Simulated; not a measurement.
**How far is this KBa₂Ru from the hull?**

Theory: DFT PBE, scalar-relativistic, plane waves, PAW. Settings: cutoff 420 eV, Γ-centred meshes spaced at most about 0.3 Å⁻¹, and about 0.25 Å⁻¹ or finer for metals (2π included), Gaussian smearing. No spin polarisation.

Formation energies are uncorrected and refer to the elements' standard structures at the same level.

All energies are static (0 K, no zero-point motion).

The competitors are the elements and 1 reference phase of this chemical system (from databases or known types: K3Ba), relaxed at the same level; other known phases may be missing.

The candidate was reached from: NaLi2N type (P6/mmm).

```xyz
4
Lattice="5.6040 0.0000 0.0000 -2.8020 4.8532 0.0000 0.0000 0.0000 6.8827" Properties=species:S:1:pos:R:3 pbc="T T T"
K     0.0000    0.0000    3.4413
Ba    0.0000    3.2355    0.0000
Ba    2.8020    1.6177    0.0000
Ru    0.0000    0.0000    0.0000
```

**Question.** Into what would it decompose?

**Answer.** Its formation energy is 0.670 eV/atom. The lowest competing mixture at this composition is this:

```
phase  space group   source  share of atoms  ΔE_f (eV/atom)
    K            -  element          0.2500         -0.0013
   Ba            -  element          0.5000         -0.0014
   Ru            -  element          0.2500           0.000
```

The lowest database cells of K (-0.0013) and Ba (-0.0014) lie slightly below the reference, hence the non-zero entries.

The mixture lies at -0.001 eV/atom, and the candidate lies 0.67 eV/atom above it. The candidate matches no cell in the subsets of the Crystallography Open Database and the Materials Project at hand. The margin is far too high for a likely synthesis.
